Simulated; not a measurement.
ScPtN2 (R-3m), relaxed and computed with several functionals (plane waves, PAW).

```
functional  a (Å)   c (Å)  V (Å³/atom)  ΔH_f (eV/atom)  B₀ by P(V) fit (GPa)
----------  -----  ------  -----------  --------------  --------------------
r²SCAN      3.239  17.919        13.57           -0.33                   110
PBEsol      3.190  17.959        13.19           -0.29                   118
PBE         3.263  17.968        13.80           -0.21                   105
```

Typed or built starts, not in the databases checked: ScPtN2, R-3m (Sc on 3b, Pt on 3a, N on 6c). All cells were relaxed under the symmetry of their starts (and spin orders); stability against distortions was not tested throughout. Rows with no word on spin ran without spin polarisation. Scalar-relativistic: spin–orbit coupling is off unless named, which matters more the heavier the elements.

Potentials: the later of the program's two PAW sets.

The program is a plane-wave DFT code.

Formation energies count from the lowest solids of the elements computed at the same level, not from gases.
